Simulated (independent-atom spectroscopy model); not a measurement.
**Sr₂NCl: electron backscattering and penetration**

Material: Sr₂NCl, density 4.091 g/cm³ (from a cell in the Crystallography Open Database). Simulated by single-scattering Monte Carlo in a thick homogeneous target (6000 tracks per energy, so values carry statistical noise): Dirac partial-wave elastic cross sections of free atoms and continuous slowing down by the Joy-Luo formula, without straggling or secondary electrons. Tracks are followed down to 3 % of the beam energy or 100 eV, whichever is larger.

Beam tilt 45° from the normal.

```
beam (keV)  backscatter coefficient  mean exit energy / beam energy  depth holding 99 % of tracks (nm)  median deposition depth (nm)  radius holding 90 % of exits (nm)
         3                     0.40                            0.72                                100                            28                                 59
        20                     0.42                            0.75                               2100                           610                               1300
        30                     0.43                            0.75                               4300                          1200                               2600
```

Run: 1.6 s of CPU time on 1 thread of Intel(R) Xeon(R) Processor @ 2.60GHz (shared host), peak memory 0.87 GiB.
